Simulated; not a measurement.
Input file for the program:

Input:
```yaml
crystal:
  lattice:
    - [5.8663953038, 0.0, 0.0]
    - [0.0, 5.8663953038, 0.0]
    - [0.0, 0.0, 5.8663953038]
  atoms:
    - { symbol: Cs, position: [0.0, 0.0, 0.0] }
    - { symbol: Pb, position: [0.5, 0.5, 0.5] }
    - { symbol: Br, position: [0.0, 0.5, 0.5] }
    - { symbol: Br, position: [0.5, 0.5, 0.0] }
    - { symbol: Br, position: [0.5, 0.0, 0.5] }
kpoints:
  mp_grid: { grid: [5, 5, 5] }
  band_path:
    path:
      - [[0.0, 0.0, 0.0], [0.0, 0.5, 0.0], [0.5, 0.5, 0.0], [0.0, 0.0, 0.0], [0.5, 0.5, 0.5], [0.0, 0.5, 0.0]]  # Γ-X-M-Γ-R-X
      - [[0.5, 0.5, 0.5], [0.5, 0.5, 0.0]]  # R-M
      - [VBM, CBM]
    npoints: 18
basis: { xc_grid: 2 }
hamiltonian:
  xc: pbesol
  pseudopotentials: { kind: paw }
scf:
  n_extra_bands: 10
  convergence: { dr2_threshold: 0.0000000001 }
  occupations: { method: fixed }
checkpoint: { write: static.run }
output:
  forces: true
  stress: true
  eigenvalues: true
  cutoff_correction: 700 eV
  dos:
    e_range: [-15.0, 12.0]
    de: 0.05
    nscf_kmesh: { grid: [7, 7, 7] }
    projected: { site_lists: { cell: [Br, Cs, Pb] } }
```

Output (shortened):

```
Pseudopotential: Cs, paw, valence charge 9
Pseudopotential: Pb, paw, valence charge 14
Pseudopotential: Br, paw, valence charge 7
Functional definition: PBEsol
Crystal: 5 atoms, lattice volume = 201.890 Å³
Basis set: ecut = 420 eV, 3911 PW (Γ), exchange–correlation on 80×80×80 points (8 copies of the dense FFT grid, shifted against one another)
Bands: 32, of which v1, the nominal top of the filled ones, is band 22 counted from 1 (21 counted from 0)
Symmetry: 48 space group operations
Space group: Pm-3m (ITA 221), of the structure as read, at distance tolerance 5.9e-5 Å
k-points: 10 of 125
SCF iter   1: F=—  HF=-25556.491924 eV  |F-HF|=—  |Δ(HF+E_count)|=         —  Δρ=1.58e-3  dr2=7.90e-3  ethr=1.77e-3  ⟨swp⟩=5.2  Hψ=1344  notcnv=0  defer=62
preconditioner: auto → Resta (q_TF=auto, 2.116 Å⁻¹)
SCF iter   2: F=—  HF=-25556.490092 eV  |F-HF|=—  |Δ(HF+E_count)|=   1.83e-3  Δρ=8.40e-4  dr2=1.69e-3  ethr=1.80e-5  ⟨swp⟩=2.7  Hψ=635  notcnv=0  defer=78
SCF iter   3: F=—  HF=-25556.490133 eV  |F-HF|=—  |Δ(HF+E_count)|=   4.15e-5  Δρ=2.64e-4  dr2=1.22e-4  ethr=3.85e-6  ⟨swp⟩=2.0  Hψ=530  notcnv=0  defer=78
SCF iter   4: F=—  HF=-25556.490133 eV  |F-HF|=—  |Δ(HF+E_count)|=   3.11e-7  Δρ=9.02e-5  dr2=1.39e-5  ethr=2.77e-7  ⟨swp⟩=2.0  Hψ=486  notcnv=0  defer=76
SCF iter   5: F=—  HF=-25556.490182 eV  |F-HF|=—  |Δ(HF+E_count)|=   4.88e-5  Δρ=1.40e-5  dr2=4.79e-7  ethr=3.15e-8  ⟨swp⟩=2.0  Hψ=509  notcnv=0  defer=50
SCF iter   6: F=—  HF=-25556.490179 eV  |F-HF|=—  |Δ(HF+E_count)|=   2.29e-6  Δρ=2.39e-6  dr2=1.24e-8  ethr=1.09e-9  ⟨swp⟩=2.0  Hψ=511  notcnv=0  defer=36
SCF iter   7: F=—  HF=-25556.490179 eV  |F-HF|=—  |Δ(HF+E_count)|=   1.73e-8  Δρ=3.71e-7  dr2=3.06e-10  ethr=2.82e-11  ⟨swp⟩=2.0  Hψ=514  notcnv=0  defer=36
SCF iter   8: F=-25556.490179 eV  HF=-25556.490179 eV  |F-HF|=7.28e-12  |Δ(HF+E_count)|=  4.37e-10  Δρ=1.18e-7  dr2=2.96e-11  ethr=1.00e-12  ⟨swp⟩=14.8  Hψ=2334  notcnv=0
SCF 1 converged in 8 iterations: F = -25556.490179 eV  dr2 = 2.96e-11
NSCF: frozen V_eff on 20 k-points
NSCF: frozen V_eff on 20 k-points
NSCF: frozen V_eff on 18 k-points
NSCF: frozen V_eff on 3 k-points
NSCF: frozen V_eff on 3 k-points
NSCF: frozen V_eff on 3 k-points
NSCF: frozen V_eff on 3 k-points
NSCF: frozen V_eff on 3 k-points
NSCF: frozen V_eff on 129 k-points
NSCF: frozen V_eff on 20 k-points
SCF converged after 8 iterations
Free energy (F): -25556.490179 eV
Harris-Foulkes:  -25556.490179 eV  (|F-HF|=7.28e-12)
Internal energy: -25556.490179 eV  (E = F + TS)
E sigma→0 (E₀):  -25556.490179 eV
Estimated correction to a cutoff of 700 eV: -0.004015 eV
Fermi energy:    3.084600 eV
--- Per-component energies (eV) ---
  E_band       = -243.935434
  E_kinetic    = 829.535027
  E_local      = -2660.522203  (includes V_loc(G=0)·N_el)
  E_nonlocal   = 595.064728
  E_hartree    = 975.306720
  E_xc         = -1177.030969
  E_vxc        = -571.025131  (∫ρ·V_xc dr)
  E_paw        = -21845.184421  (= ΣΔE_a)
  E_vpaw       = -387.601120  (= ΣTr[D̂ρ^β])
  E_aug_tail   = 0.000046  (compensation charges beyond the density's cutoff)
  E_ewald      = -2274.142195
  E_core_change = 0.483088  (= ΣΔE_core)
  E_smearing   =  0.000000  (= −TS)
  E_closure    =  0.000000  (closes the sum)
  Σ components = -25556.490179   (vs F -25556.490179, Δ=0.00e0)
  [band-id]    e_kinetic+e_local+e_nonlocal+2·e_hartree+e_vxc+e_vpaw+e_augmentation_tail = -243.935213   (vs E_band -243.935434, Δ=2.22e-4)
--- Forces (eV/Å), atoms counted from 1 ---
  atom   1  Cs     0.00000000     0.00000000     0.00000000
  atom   2  Pb     0.00000000     0.00000000     0.00000000
  atom   3  Br     0.00000000     0.00000000     0.00000000
  atom   4  Br     0.00000000     0.00000000     0.00000000
  atom   5  Br     0.00000000     0.00000000     0.00000000
  max |Σ_I F_I| component: 0.0 eV/Å
--- Stress (GPa, compression-positive) ---
        0.000639       0.000000       0.000000
        0.000000       0.000639       0.000000
        0.000000       0.000000       0.000639
  P = ⅓ Tr σ = 0.0006 GPa (0.006 kbar)
--- Band table (eV; the first three rows and the last of 10) ---
  k-point 0: bands = ["-17.7206", "-13.0929", "-13.0929", "-12.9176", "-12.9176", "-12.9176", "-11.1229", "-10.3825", "-10.3825", "-4.4936", "-4.4936", "-4.4936", "-3.2768", "-0.6632", "-0.6632", "-0.6632", "1.5515", "1.5515", "1.5515", "1.6725", "1.6725", …
  k-point 1: bands = ["-17.7203", "-13.0929", "-13.0698", "-12.9180", "-12.9180", "-12.9176", "-11.0779", "-10.4695", "-10.3819", "-4.4893", "-4.4889", "-4.4889", "-3.6161", "-0.6322", "-0.6322", "0.0210", "1.5036", "1.5053", "1.5053", "1.6289", "1.6289", …
  k-point 2: bands = ["-17.7196", "-13.0928", "-13.0314", "-12.9186", "-12.9186", "-12.9176", "-10.9500", "-10.6667", "-10.3808", "-4.4825", "-4.4814", "-4.4814", "-3.9939", "-0.5789", "-0.5789", "0.8092", "1.4178", "1.4178", "1.4295", "1.5705", "1.5705", …
  k-point 9: bands = ["-17.7180", "-12.9944", "-12.9944", "-12.9195", "-12.9195", "-12.9195", "-10.7679", "-10.6914", "-10.6914", "-5.1672", "-4.5227", "-4.5227", "-4.5139", "0.7939", "0.8611", "0.8611", "1.1729", "1.1729", "1.9558", "1.9558", "1.9966", …
```

Cost: roughly 27 core-seconds on shared cores.

This is a known high-temperature phase of the composition, computed here at zero pressure and temperature. The PBEsol relaxation kept the symmetry of its start; whether a distortion lowers the energy is not shown. Scalar-relativistic: spin–orbit coupling is off unless named, which matters more the heavier the elements. The printed Fermi energy is the highest filled level on the 5×5×5 mesh, which misses R, where both band edges lie; the valence-band top there is at 3.75 eV.

Potentials: the later of the program's two PAW sets.

The program is a plane-wave DFT code.
